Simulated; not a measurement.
## Cu started on top of a surface atom in h-BN monolayer BN, 51 atoms

Level of theory: DFT, PBEsol, PAW, plane waves.

Command:

```sh
dft run in.yaml --threads 2 --pin off --max-ram 20900MiB --runs-dir r --events-out ev --progress --plain --backend cuda --devices 0, --max-vram 18GiB
```

The input less its lattice and atoms (starting moments on atoms near the defect: 1 μB in all):

```yaml
kpoints:
  mp_grid: { grid: [1, 1, 1] }
hamiltonian:
  xc: pbesol
magnetization:
  spin_polarized: true
scf:
  occupations: { method: fermi_dirac, width: 0.01 }
relax:
  f_tol: 0.03
  max_steps: 80
  escape_saddle: false
  adjacent_minimum: "off"
output:
  forces: true
  eigenvalues: true
  populations: true
```

Start:

```
B N Cu
1.0
    12.51819    0.00000    0.00000
    -6.25909   10.84107    0.00000
     0.00000    0.00000   15.00000
B N Cu
25 25 1
Direct
  0.06762 0.13409 0.50083
  0.06537 0.33158 0.50175
  0.06633 0.53403 0.49852
  0.06796 0.73583 0.50049
  0.06365 0.93331 0.50091
  0.26247 0.13391 0.50290
  0.26579 0.33405 0.49712
  0.26069 0.53040 0.49935
  0.26504 0.73127 0.50010
  0.27034 0.93535 0.49813
  0.46749 0.13106 0.50332
  0.46459 0.33213 0.49839
  0.46582 0.53258 0.49991
  0.46667 0.73122 0.50066
  0.46910 0.93590 0.49865
  0.66664 0.13266 0.50016
  0.66749 0.33296 0.49897
  0.66745 0.53317 0.49961
  0.66514 0.73238 0.50001
  0.66775 0.93411 0.49916
  0.86525 0.13073 0.49744
  0.86844 0.33505 0.50280
  0.86838 0.53394 0.50121
  0.86905 0.73544 0.50037
  0.86431 0.93147 0.50122
  0.13283 0.06778 0.50014
  0.13354 0.26486 0.50059
  0.13428 0.46900 0.50240
  0.13640 0.66435 0.49810
  0.13408 0.87073 0.50150
  0.33336 0.06672 0.49996
  0.33509 0.26635 0.49859
  0.33152 0.46696 0.49981
  0.33057 0.66333 0.50126
  0.33425 0.86532 0.49932
  0.53231 0.06656 0.50019
  0.53301 0.26930 0.49970
  0.53105 0.46658 0.50228
  0.53138 0.66701 0.50037
  0.53182 0.86497 0.50144
  0.73254 0.06635 0.50139
  0.73369 0.26918 0.50087
  0.73295 0.46518 0.50155
  0.73166 0.66616 0.49901
  0.73219 0.86711 0.50244
  0.93628 0.06764 0.50019
  0.93166 0.26510 0.50048
  0.93229 0.46719 0.49939
  0.92983 0.66718 0.49957
  0.93551 0.86458 0.50096
  0.46671 0.53605 0.64548
```

Steps:

```csv
step,energy less the first (eV),largest force component (eV/Å)
start,0.000,3.721
1,-0.994,1.744
2,-1.306,0.280
3,-1.317,0.082
4,-1.318,0.057
5,-1.323,0.062
6,-1.330,0.102
7,-1.346,0.137
8,-1.381,0.191
9,-1.421,0.175
10,-1.447,0.118
11,-1.459,0.033
12,-1.462,0.023
13,-1.462,0.033
14,-1.462,0.001
```

A structure on the way, about -1.35 eV from the start:

```xyz
51
Lattice="12.5182 0.0000 0.0000 -6.2591 10.8411 0.0000 0.0000 0.0000 15.0000" Properties=species:S:1:pos:R:3 pbc="T T T"
B    -0.0168    1.4421    7.4768
B    -1.2703    3.6138    7.4743
B    -2.5223    5.7800    7.4835
B    -3.7710    7.9475    7.4954
B    -5.0250   10.1175    7.4905
B     2.4890    1.4390    7.5102
B     1.2316    3.6053    7.5172
B    -0.0186    5.7780    7.5176
B    -1.2673    7.9476    7.5078
B    -2.5198   10.1129    7.5008
B     4.9940    1.4404    7.5024
B     3.7392    3.6015    7.5435
B     2.4740    5.7773    7.6253
B     1.2316    7.9546    7.5401
B    -0.0169   10.1178    7.4986
B     7.4953    1.4464    7.4757
B     6.2409    3.6119    7.4985
B     4.9974    5.7836    7.5383
B     3.7404    7.9559    7.5329
B     2.4866   10.1222    7.4886
B     9.9989    1.4471    7.4598
B     8.7441    3.6149    7.4707
B     7.4944    5.7829    7.4908
B     6.2424    7.9513    7.4990
B     4.9910   10.1182    7.4772
N     1.2354    0.7226    7.4922
N    -0.0213    2.8878    7.4814
N    -1.2711    5.0602    7.4845
N    -2.5192    7.2269    7.4916
N    -3.7738    9.3943    7.4992
N     3.7415    0.7184    7.5074
N     2.4873    2.8860    7.5306
N     1.2266    5.0491    7.5353
N    -0.0155    7.2249    7.5267
N    -1.2665    9.3935    7.5040
N     6.2448    0.7211    7.4864
N     4.9897    2.8868    7.5117
N     3.7434    5.0531    7.5753
N     2.4865    7.2321    7.5774
N     1.2358    9.3958    7.5060
N     8.7463    0.7240    7.4654
N     7.4925    2.8909    7.4764
N     6.2436    5.0581    7.5027
N     4.9905    7.2269    7.5216
N     3.7385    9.3967    7.4900
N    11.2485    0.7214    7.4607
N     9.9955    2.8920    7.4591
N     8.7438    5.0603    7.4788
N     7.4926    7.2285    7.4935
N     6.2432    9.3947    7.4837
Cu    3.1659    5.8186    9.7271
```

End:

```xyz
51
Lattice="12.5182 0.0000 0.0000 -6.2591 10.8411 0.0000 0.0000 0.0000 15.0000" Properties=species:S:1:pos:R:3 pbc="T T T"
B    -0.0288    1.4583    7.4963
B    -1.2810    3.6272    7.4962
B    -2.5320    5.7959    7.4968
B    -3.7829    7.9641    7.4998
B    -5.0352   10.1315    7.4969
B     2.4741    1.4545    7.5047
B     1.2205    3.6254    7.5105
B    -0.0328    5.7967    7.5045
B    -1.2810    7.9641    7.4998
B    -2.5320   10.1308    7.4999
B     4.9801    1.4545    7.5048
B     3.7271    3.6081    7.5481
B     2.4587    5.8050    7.5480
B     1.2202    7.9668    7.5047
B    -0.0288   10.1315    7.4971
B     7.4830    1.4583    7.4965
B     6.2338    3.6254    7.5108
B     4.9955    5.8050    7.5481
B     3.7271    7.9671    7.5107
B     2.4749   10.1326    7.4964
B     9.9862    1.4590    7.4940
B     8.7352    3.6272    7.4964
B     7.4870    5.7967    7.5047
B     6.2341    7.9668    7.5047
B     4.9793   10.1325    7.4963
N     1.2228    0.7352    7.4965
N    -0.0291    2.9040    7.4978
N    -1.2814    5.0726    7.4964
N    -2.5320    7.2410    7.4981
N    -3.7837    9.4090    7.4981
N     3.7271    0.7352    7.5034
N     2.4724    2.9008    7.5125
N     1.2189    5.0720    7.5124
N    -0.0292    7.2414    7.5033
N    -1.2803    9.4090    7.4982
N     6.2314    0.7352    7.4968
N     4.9818    2.9008    7.5127
N     3.7271    5.0727    7.5592
N     2.4735    7.2452    7.5126
N     1.2229    9.4102    7.4967
N     8.7345    0.7363    7.4938
N     7.4833    2.9040    7.4981
N     6.2353    5.0720    7.5126
N     4.9807    7.2452    7.5125
N     3.7271    9.4099    7.4980
N    11.2379    0.7363    7.4937
N     9.9862    2.9043    7.4937
N     8.7356    5.0726    7.4966
N     7.4835    7.2414    7.5033
N     6.2313    9.4102    7.4965
Cu    3.7275    5.0729    9.6241
```

The calculation finished and met its thresholds.

Time: 62 s of wall time on one NVIDIA H100 with 2 processor threads, on a host shared with other runs; peak host memory 1.8 GiB.

Task: How much energy did the relaxation gain, and which atom moved most?

Result: 1.46 eV in 14 steps, from a start with small random displacements (neighbours that lie too close to an added atom are first pushed off); atom 51 (Cu) moved 1.44 Å, the median atom 0.04 Å (drift of the whole cell removed).
